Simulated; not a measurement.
Al₂O₃:
```
Al2O3
1.0
    2.37884     1.37342     4.33075
   -2.37884     1.37342     4.33075
    0.00000    -2.74685     4.33075
Al O
4 6
Direct
  0.14816   0.14816   0.14816
  0.85184   0.85184   0.85184
  0.35184   0.35184   0.35184
  0.64816   0.64816   0.64816
  0.94368   0.55632   0.25000
  0.05632   0.44368   0.75000
  0.25000   0.94368   0.55632
  0.75000   0.05632   0.44368
  0.55632   0.25000   0.94368
  0.44368   0.75000   0.05632
```

Relaxed with r²SCAN. Special points in fractions of this cell's reciprocal vectors: Γ (0.000, 0.000, 0.000); T (0.500, 0.500, 0.500); H2 (0.766, 0.234, 0.500); H0 (0.500, -0.234, 0.234); L (0.500, 0.000, 0.000); S0 (0.367, -0.367, 0.000); S2 (0.633, 0.000, 0.367); F (0.500, 0.000, 0.500).

### Question
List the band energies nearest the valence-band maximum at these points for DFT-r²SCAN with PAW potentials.

### Answer
In eV from the valence-band maximum; about four levels below and three above (degenerate sets whole), none deeper than 8.9 eV; points with the same levels are listed once.

```csv
k,below,above
Γ,-0.52 -0.52 -0.05 -0.05 0.00,7.15 10.15 11.97
T,-0.39 -0.39 -0.39 -0.39,9.64 9.64 12.21 12.21
H2,-0.87 -0.87 -0.52 -0.52,10.74 10.74 11.15 11.15
L,-0.93 -0.93 -0.29 -0.29,10.44 10.44 10.73 10.73
S0,-0.91 -0.88 -0.58 -0.29,10.55 10.58 10.74
F,-1.04 -0.92 -0.77 -0.26,10.62 10.80 10.91
```

Space group R-3c (corundum). Symmetry was held in the r²SCAN relaxation; phonons on a q-mesh show no instability.

Potentials: the earlier of the program's two PAW sets. The files were generated under PBE; for other functionals the program regenerates the frozen cores, and for LDA and PBEsol the local potential too.
